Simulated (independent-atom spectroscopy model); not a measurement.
## Angle-resolved photoemission from 5.3 nm HfN on Al₂O₃

Simulated: angle-resolved photoelectron peak ratio of a uniform film on a substrate, with effective attenuation lengths from TPP-2M inelastic mean free paths (nominal band gaps) corrected for elastic scattering by the single-scattering albedo, Dirac-Hartree-Slater cross sections, magic-angle geometry in the dipole approximation. Angles are from the surface normal. Film HfN (13.14 g/cm³) on Al₂O₃ (3.95 g/cm³), photon energy 1486.7 eV, peaks Hf 4d5/2 (film) and O 1s (substrate).

Attenuation lengths: 1.49 nm for the film peak in the film, 1.18 nm for the substrate peak in the film and 2.06 nm in the substrate.

The ratio is R = R∞·[1 − exp(−d/(L_f cos θ))]/exp(−d/(L_s cos θ)), with L_f and L_s the first two lengths and R∞ = 1.289 the ratio of the bulk signals, which holds the third.

| emission angle (°) | film/substrate ratio |
| --- | --- |
| 0 | 110 |
| 10 | 119 |
| 20 | 148 |
| 30 | 224 |
